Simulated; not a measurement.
CdGeO$_{3}$:
Space group R-3, hexagonal axes (No. 148); a = 5.186 Å, b = 5.186 Å, c = 15.219 Å, α = 90.00°, β = 90.00°, γ = 120.00°

```json
[
 {"atom": "Cd", "site": "6c", "symmetry": "3.", "x": "0.0000", "y": "0.0000", "z": "0.3679"},
 {"atom": "Ge", "site": "6c", "symmetry": "3.", "x": "0.0000", "y": "0.0000", "z": "0.1596"},
 {"atom": "O", "site": "18f", "symmetry": "1", "x": "0.3440", "y": "0.0600", "z": "0.0955"}
]
```
(The calculation used a cell of 10 atoms; values per cell refer to that cell.)

Relaxed at zero pressure with DFT-PBE with PAW potentials.

Question: The volume is raised by 3 % and shape and atoms relax at that volume. What pressure results, and how do the axes share the change?

Answer: -3.9 GPa; a 0.7 %, b 0.7 %, c 1.5 %; the energy rises by 4 meV/atom.

Question: The gap sampled on the k-mesh is 1.42 eV before. And after?

Answer: 1.22 eV.

Question: Give the new structure.

Answer: 
Space group R-3, hexagonal axes (No. 148); a = b = 5.2240 Å, c = 15.4478 Å, α = β = 90.00°, γ = 120.00°

```json
[
 {"atom": "Cd", "site": "6c", "symmetry": "3.", "x": "0.0000", "y": "0.0000", "z": "0.3687"},
 {"atom": "Ge", "site": "6c", "symmetry": "3.", "x": "0.0000", "y": "0.0000", "z": "0.1602"},
 {"atom": "O", "site": "18f", "symmetry": "1", "x": "0.3228", "y": "0.0491", "z": "0.2370"}
]
```

The new structure is listed in another, equivalent choice of axes (a twofold rotation that swaps x and y and reverses z), so its oxygen coordinates don't compare directly with those before; the atoms shift only slightly. The phase is kept; no other phase was compared at this pressure.

The workflow started from a Materials Project entry (that database holds measured and hypothetical structures alike); the Crystallography Open Database copy checked does not list it. COD files the formula under space group No. 15, so this cell is another polymorph or a model. Its standing as an ambient phase is unchecked. The cell was relaxed with PBE under the symmetry of its start; its stability against distortions is not shown here. Scalar-relativistic: spin–orbit coupling is off unless named, which matters more the heavier the elements.

Potentials: the later of the program's two PAW sets.
